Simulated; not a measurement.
```
CELL_PARAMETERS angstrom
      0.00000     1.50509     1.50509
      1.50509     0.00000     1.50509
      1.50509     1.50509     0.00000
ATOMIC_POSITIONS crystal
  C  0.00000 0.00000 0.00000
```

Task: Write the same structure as an XYZ file.

Result: 
```xyz
1
Lattice="0.0000 1.5051 1.5051 1.5051 0.0000 1.5051 1.5051 1.5051 0.0000" Properties=species:S:1:pos:R:3 pbc="T T T"
C      0.0000     0.0000     0.0000
```

Relaxed structure: LDA, not spin-polarised, no dispersion term. These elements were put into this structure type; it need not be a real phase. By spglib and pymatgen, symprec 0.01 Å.
